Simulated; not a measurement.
HfGe$_{2}$N$_{4}$ as a free-standing sheet: computed properties

HfGe₂N₄:
```xyz
7
Lattice="3.1333 0.0000 0.0000 -1.5667 2.7136 0.0000 0.0000 0.0000 41.0000" Properties=species:S:1:pos:R:3 pbc="T T F"
N      0.0000     1.8090    16.9281
Ge     1.5667     0.9045    17.4784
N      1.5667     0.9045    19.3340
Hf     0.0000     0.0000    20.5000
N      0.0000     1.8090    21.6660
Ge     0.0000     1.8090    23.5216
N      1.5667     0.9045    24.0719
```
The layer is periodic in x and y and isolated along z.

Method: DFT-r²SCAN+D4 with PAW potentials. Lattice and atoms are relaxed at this level; other levels are named.

Structure:

| Property | Result |
|---|---|
| In-plane lattice | a = 3.133 Å |
| Distance between the outermost nuclei | 7.14 Å |

Electronic structure:

| Quantity | Value |
|---|---|
| Band gap | 1.78 eV (indirect) |
| Valence-band maximum | at Γ |
| Conduction-band minimum | at M |
| Ionisation potential (Kohn–Sham) | 6.55 eV |
| Electron affinity (Kohn–Sham) | 4.78 eV |
| Electron effective mass, in the valley at M | 0.23 along x, 1.3 along y (mₑ) |
| Hole effective mass, in the valley at Γ | band 1: 0.95 mₑ; band 2: 0.28 mₑ |
| Electron effective mass with spin–orbit coupling, in the valley at M | 0.23 along x, 1.3 along y (mₑ) |
| Hole effective mass with spin–orbit coupling, in the valley at Γ | 0.43 mₑ |
| Gap with spin–orbit coupling | 1.74 eV |
| HSE06 gap on the r²SCAN+D4 cell | 2.47 eV |
| HSE06 ionisation potential | 7.08 eV |

Charges:

| Item | Result |
|---|---|
| Bader charges | N -1.76 to -1.54, Ge +2.09, Hf +2.43 e |

Space group P-3m1 (MA2Z4 (octahedral core, outer Z over the far inner Z)-type). The layer was typed in or built on a layer type; whether it exists free-standing was not checked. The cell was relaxed with r²SCAN+D4 under the symmetry of its start; whether a distortion lowers the energy is not shown. No spin polarisation was allowed. Scalar-relativistic: spin–orbit coupling is off unless named, which matters more the heavier the elements.

Potentials: the later of the program's two PAW sets.
